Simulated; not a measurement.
Method: DFT PBE, scalar-relativistic, plane waves, PAW. Settings: cutoff 420 eV, Γ-centred meshes spaced at most about 0.3 Å⁻¹, and about 0.25 Å⁻¹ or finer for metals (2π included), Gaussian smearing. No spin polarisation.

Temperature and zero-point effects are left out.

Compare these two cells of LaScF₂, each relaxed at this level.

1.

```xyz
4
Lattice="3.6745 0.0000 0.0000 0.0000 3.6745 0.0000 0.0000 0.0000 5.1600" Properties=species:S:1:pos:R:3 pbc="T T T"
La    1.8373    1.8373    2.5800
Sc    0.0000    0.0000    0.0000
F     0.0000    0.0000    2.5800
F     1.8373    1.8373    0.0000
```

2.

```xyz
4
Lattice="3.3981 0.0000 0.0000 0.0000 3.3981 0.0000 0.0000 0.0000 6.5591" Properties=species:S:1:pos:R:3 pbc="T T T"
La    0.0000    0.0000    0.0000
Sc    1.6990    1.6990    3.2795
F     1.6990    1.6990    1.1866
F     1.6990    1.6990    5.3724
```

**Question.** Which would you expect to be lower, and how large is the difference?

**Answer.** Cell 2 is lower, by 0.31 eV/atom. Cell 1 has La and Sc ordered on rock salt sites, space group P4/mmm (No. 123), 17.4 Å³/atom and no gap on its mesh; cell 2 has space group P4/mmm (No. 123), 18.9 Å³/atom and no gap. Counting F atoms around La and Sc (those within 1.25 times the shortest such distance or 1.15 times the sum of covalent radii), cell 1 has La 6, Sc 6 and cell 2 has La 8, Sc 2. The lower one is the more open, so pressure narrows the difference. Both come from invented guesses.

Cells relaxed within their symmetry can be saddle points.
